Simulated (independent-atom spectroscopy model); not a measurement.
**Data sheet for RbH₃O₂ from an independent-atom model**

Density 2.936 g/cm³ (from a DFT-relaxed cell); formula mass 121 g/mol; mass fractions Rb 70.9 %, H 2.5 %, O 26.6 %.

**Photoelectron survey.** Simulated without chemical shifts from Dirac-Slater cross sections, dipole angular factors and TPP-2M paths; analyser transmission is flat. The TPP-2M gap parameter is set to 0, which shortens the paths if the solid is an insulator. Listed are full shells bound by more than 14 eV, with kinetic energy above 150 eV and area above 1 % of the strongest (a doublet is listed only if both partners pass the cuts on binding and kinetic energy, and then whole if its stronger partner passes 1 %); Auger lines and the 2s levels of N, O and F are left out, and shallow levels are bands in real solids.

Conditions: photon energy 1486.7 eV, 60° between source and analyser.

```tsv
binding energy (eV)	assignment	relative intensity
15.3	Rb 4p3/2	9.7
16.3	Rb 4p1/2	5.0
30.5	Rb 4s	6.0
112.0	Rb 3d5/2	53.9
113.0	Rb 3d3/2	37.1
239.1	Rb 3p3/2	83.2
248.7	Rb 3p1/2	42.7
326.7	Rb 3s	35.8
532.0	O 1s	100.0
```

**X-ray optical constants.** With n = 1 − δ + iβ, δ and β are computed by summing Henke factors over the formula unit; they are rough near edges. The attenuation length counts photoabsorption alone, and no critical angle is given where β exceeds 0.3 δ.

```
hν (eV)          δ          β  attenuation length (μm)  critical angle (°)
     85  3.130e-02  9.418e-03                    0.123                   –
  91.84  2.631e-02  7.737e-03                    0.139                13.1
    384  2.558e-03  1.264e-03                    0.203                   –
  676.8  1.021e-03  3.706e-04                    0.393                   –
 1253.6  3.151e-04  4.642e-05                     1.70                1.44
 2293.2  9.991e-05  2.625e-05                     1.64               0.810
 2984.3  6.310e-05  1.042e-05                     3.17               0.644
 6403.8  1.383e-05  6.171e-07                     25.0               0.301
   8180  8.411e-06  2.448e-07                     49.3               0.235
```

The total electron density is 0.822 per Å³.

**Photon attenuation.** Calculated by the mixture rule from the Elam, Ravel and Sieber tables (narrow beam).

```csv
hν (keV),μ/ρ (cm²/g),half-value layer (mm),photo (%),coherent (%),incoherent (%)
4.88,296.8,0.00795,99.1,0.9,0.0
8.048,76.87,0.0307,97.5,2.4,0.1
15,14.04,0.168,92.9,6.4,0.8
29.1,15.60,0.151,96.9,2.3,0.8
30,14.36,0.164,96.7,2.4,0.9
40,6.538,0.361,94.6,3.4,2.1
122.1,0.3923,6.02,59.9,8.2,31.9
255,0.1378,17.1,19.3,5.9,74.8
356,0.1064,22.2,9.7,4.0,86.3
511,0.08580,27.5,4.6,2.4,93.0
```

**Core-loss edges.** Calculated core-loss signals from Born partial cross sections, each subshell integrated from its own tabulated edge; fine structure, white lines and giant resonances are missing. Listed are K, p, d and f edges from 35 to 3200 eV; where a pair is split by more than 0.35 of the window only the lower edge is given, and overlap of windows is ignored.

Conditions: 200 keV beam, collection semi-angle 50 mrad, window 100 eV.

```
edge (eV)  assignment  relative intensity  cross section (b)
      112     Rb M4,5               100.0              76000
      239     Rb M2,3                11.6               8790
      532         O K                 5.5               2100
     1804       Rb L3                0.46                350
```
